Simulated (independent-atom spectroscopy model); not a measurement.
# Data sheet for DyNiSn from an independent-atom model

Density 9.288 g/cm³ (from a cell in the Crystallography Open Database); formula mass 340 g/mol; mass fractions Dy 47.8 %, Ni 17.3 %, Sn 34.9 %.

**Electron mean free paths.** Computed with TPP-2M (inelastic) and free-atom Dirac partial waves (elastic, transport); the effective attenuation length for overlayers is L = λ(1 − 0.738 ω) with albedo ω = λ/(λ + λ_tr). The TPP-2M gap parameter is set to 0, which shortens the paths if the solid is an insulator. Both formulas are extrapolated above 2 keV.

TPP-2M valence count per formula unit: 23; free-electron plasmon energy 22.8 eV.

```
energy (eV)  inelastic λ (nm)  elastic (nm)  transport (nm)  albedo  attenuation length (nm)
        100             0.472         0.302            1.00   0.320                    0.360
        200             0.602         0.384            1.29   0.319                    0.460
        470             0.996         0.566            1.97   0.336                    0.749
        700              1.31         0.688            2.73   0.325                    0.998
       5000              6.06          1.99            30.9   0.164                     5.33
       8000              8.96          2.66            61.8   0.127                     8.12
       8240              9.19          2.70            64.6   0.125                     8.34
      10000              10.8          3.05            85.8   0.112                     9.92
```

**Photon attenuation.** Computed as the mass-weighted sum of elemental attenuation coefficients from the Elam tables.

```
hν (keV)  μ/ρ (cm²/g)  half-value layer (mm)  photo (%)  coherent (%)  incoherent (%)
     6.7        243.5                0.00306       98.2           1.7             0.0
   8.048        248.1                0.00301       98.5           1.5             0.0
    10.7        187.0                0.00399       98.5           1.5             0.0
      20        35.83                 0.0208       96.0           3.8             0.2
      30        23.95                 0.0312       96.3           3.3             0.4
   59.54        8.748                 0.0853       95.6           3.1             1.3
      80        4.060                  0.184       93.1           4.1             2.8
     100        2.269                  0.329       90.1           5.0             4.9
   122.1        1.360                  0.549       86.1           5.9             8.0
     171       0.6022                   1.24       75.8           7.2            17.0
```

**Photoelectron survey.** Peak areas are calculated for a homogeneous solid (computed cross sections, dipole angular factors, TPP-2M paths, tabulated binding energies of the elements, no chemical shifts). The TPP-2M gap parameter is set to 0, which shortens the paths if the solid is an insulator. At this photon energy non-dipole terms are ignored and TPP-2M is extrapolated. Listed are full shells bound by more than 14 eV, with kinetic energy above 150 eV and area above 1 % of the strongest (a doublet is listed only if both partners pass the cuts on binding and kinetic energy, and then whole if its stronger partner passes 1 %); Auger lines and the 2s levels of N, O and F are left out, and shallow levels are bands in real solids.

Conditions: photon energy 9251.7 eV, 54.7° between source and analyser.

```
binding energy (eV)  assignment  relative intensity
               26.3       Dy 5p                 3.1
               49.9       Dy 5s                 1.6
               66.2    Ni 3p3/2                 1.1
               68.0    Ni 3p1/2                0.61
               83.6       Sn 4p                 6.3
              110.8       Ni 3s                 2.7
              137.1       Sn 4s                 3.8
              153.6       Dy 4d                10.8
              293.2    Dy 4p3/2                14.6
              333.5    Dy 4p1/2                 8.8
              414.2       Dy 4s                 9.3
              484.9    Sn 3d5/2                 4.8
              493.2    Sn 3d3/2                 3.5
              714.6    Sn 3p3/2                21.1
              756.5    Sn 3p1/2                12.2
              852.7    Ni 2p3/2                 7.9
              870.0    Ni 2p1/2                 4.3
              884.7       Sn 3s                17.1
             1008.6       Ni 2s                17.1
             1292.0    Dy 3d5/2                28.7
             1333.0    Dy 3d3/2                21.4
             1676.0    Dy 3p3/2                59.3
             1842.0    Dy 3p1/2                34.3
             2047.0       Dy 3s                31.9
             3929.0    Sn 2p3/2                90.2
             4156.0    Sn 2p1/2                50.9
             4465.0       Sn 2s                53.6
             7790.0    Dy 2p3/2               100.0
             8333.0       Ni 1s                41.1
             8581.0    Dy 2p1/2                33.5
             9046.0       Dy 2s                 9.4
```
